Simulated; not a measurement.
CaCd$_{2}$As$_{2}$:
Space group P-3m1 (No. 164); a = b = 4.448 Å, c = 7.224 Å, α = β = 90.00°, γ = 120.00°

```tsv
atom	site	symmetry	x	y	z
As	2d	3m.	0.3333	0.6667	0.2354
Cd	2d	3m.	0.6667	0.3333	0.3659
Ca	1a	-3m.	0.0000	0.0000	0.0000
```

This is the PBE-relaxed structure.

Problem. All from the unnamed program at the PBE level (PAW), unless another level is named. Predict the electron effective mass.

Solution. 0.020, 0.020, 0.095 mₑ (principal values).

Problem. Predict the formation energy from the elements (no fitted shifts).

Solution. -0.60 eV/atom.

Problem. What about the weight of the conduction-edge state by species (Voronoi cells)?

Solution. As 43 %, Cd 39 %, Ca 18 %.

Problem. Give the valence-band maximum.

Solution. at Γ.

Problem. Predict the weight of the valence-edge state by species (Voronoi cells).

Solution. As 80 %, Cd 15 %, Ca 5 %.

The workflow started from an entry of the Crystallography Open Database (COD). Whether it is the stable phase at ambient conditions was not checked. The cell was relaxed with PBE under the symmetry of its start; whether a distortion lowers the energy is not shown. The references are the lowest solids computed at this level, not always the standard phases. Scalar-relativistic: spin–orbit coupling is off unless named, which matters more the heavier the elements.

Potentials: the later of the program's two PAW sets.

Edges and masses are those of Kohn–Sham bands, whose gap is no quasiparticle gap.
